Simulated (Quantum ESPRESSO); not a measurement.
## How field gradients follow strain in LiP(HO)₂ (C2/m)

```yaml
crystal:
  lattice:
    - [4.74692, -2.75587, 0.00000]
    - [4.74692, 2.75587, 0.00000]
    - [-2.11828, 0.00000, 6.23973]
  atoms:
    - { symbol: Li, position: [0.25030, 0.74970, 0.00000] }
    - { symbol: Li, position: [0.74970, 0.25030, 0.00000] }
    - { symbol: H, position: [0.64309, 0.04669, 0.41565] }
    - { symbol: H, position: [0.35691, 0.95331, 0.58435] }
    - { symbol: H, position: [0.95331, 0.35691, 0.58435] }
    - { symbol: H, position: [0.04669, 0.64309, 0.41565] }
    - { symbol: P, position: [0.81046, 0.81046, 0.27439] }
    - { symbol: P, position: [0.18954, 0.18954, 0.72561] }
    - { symbol: O, position: [0.91684, 0.91684, 0.14430] }
    - { symbol: O, position: [0.08316, 0.08316, 0.85570] }
    - { symbol: O, position: [0.64362, 0.64362, 0.15709] }
    - { symbol: O, position: [0.35638, 0.35638, 0.84291] }
```
The cell comes from the Materials Project (a computed structure). It is LiP(HO)2 in C2/m; whether this form has been observed was not checked. Stability against distortions was not tested. Forces on the atoms reach 0.25 eV/Å at this level.

Isotropic strain: all lattice vectors are scaled together, so the volume changes by about three times as much; fractional positions kept.

Method: field gradients by a PBE PAW density (pw.x of a modified build of Quantum ESPRESSO, JTH datasets) with the all-electron reconstruction of Petrilli and co-workers, 30 Ha, k-mesh 5×5×4 through Γ. Values are those of the named site's first atom. Cores are frozen. Against all-electron runs on small test molecules, this scheme's |Vzz| missed by +6 % on Li, −3 to +1 % on H, −2 to +6 % on O. P had no test against all-electron runs.

| lattice scale factor | Vzz H (a.u.) | Vzz O1 (a.u.) | Vzz O2 (a.u.) |
|---|---|---|---|
| 0.98 | 0.185 | 0.705 | 0.713 |
| 1 | 0.161 | 0.824 | 0.831 |
| 1.02 | 0.139 | 0.941 | 0.948 |
